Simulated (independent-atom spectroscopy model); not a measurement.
## Ion backscattering of Cs₂HgBiF₆

Material: Cs₂HgBiF₆, density 5.583 g/cm³ (from a DFT-relaxed cell). Calculated for a thin film: kinematic factor at the mean atomic weight, Rutherford cross section in the laboratory frame with L'Ecuyer screening, area = atoms × cross section. Energy loss, isotope splitting and nuclear resonances are left out, resolution is ideal, and atoms about as light as the ion give no peak.

Conditions: 2 MeV ⁴He ions, scattering angle 170°.

```
energy (keV)  assignment  relative intensity  kinematic factor  cross section (b/sr)
         856           F                 6.6            0.4278                0.0974
        1775          Cs                88.4            0.8873                  3.93
        1848          Hg                93.0            0.9238                  8.27
        1854          Bi               100.0            0.9268                  8.89
```
